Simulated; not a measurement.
Relaxed-ion elastic tensor of C in space group P6_122 (No. 178; C on 6b) in GPa (Voigt order), PBEsol (plane waves, PAW); density 3.25 g/cm³, 6.13 Å³ per atom.

```
930  186  133  0.0  0.0  0.0
186  930  133  0.0  0.0  0.0
133  133  861  0.0  0.0  0.0
0.0  0.0  0.0  500  0.0  0.0
0.0  0.0  0.0  0.0  500  0.0
0.0  0.0  0.0  0.0  0.0  372
```

Problem. Is the crystal mechanically stable?

Solution. Yes: the smallest eigenvalue of C is 372 GPa.

Problem. Work out the Voigt, Reuss and Hill averages.

Solution. K_V = 403, K_R = 402, K_H = 402; G_V = 425, G_R = 417, G_H = 421 GPa.

Problem. Give Young's modulus, Poisson's ratio, Pugh's ratio and the universal anisotropy index.

Solution. E = 9KG/(3K + G) = 937 GPa; ν = 0.11; K/G = 0.96 (brittle by the Pugh limit of 1.75); A_U = 5G_V/G_R + K_V/K_R − 6 = 0.11.

Problem. Estimate the sound speeds and the Debye temperature.

Solution. v_l = √((K + 4G/3)/ρ) = 17200 m/s, v_t = √(G/ρ) = 11400 m/s, mean 12500 m/s; Θ = (h/k)(3n/4πV)^(1/3) v_m = 2030 K.

Problem. Solve the Christoffel equation for the three sound speeds along x, y, z.

Solution. Eigenvalues of C_ijkl n_j n_l equal ρv² (piezoelectric stiffening left out). In km/s, slowest first: x 10.69, 12.39, 16.91; y 10.69, 12.39, 16.91; z 12.39, 12.39, 16.27.

Problem. How much does each axis shrink under pressure?

Solution. Linear compressibilities β_i = Σ_j S_ij (j = 1 to 3): x 0.79, y 0.79, z 0.92 per TPa.

The start of the workflow was typed in or built on a structure type; neither database checked (COD, Materials Project) lists it. It is not the phase usual at ambient conditions (space group No. 194, 227). Symmetry was held in the PBEsol relaxation; phonons on a q-mesh show no instability.

Potentials: the earlier of the program's two PAW sets. The files were generated under PBE; for other functionals the program regenerates the frozen cores, and for LDA and PBEsol the local potential too.
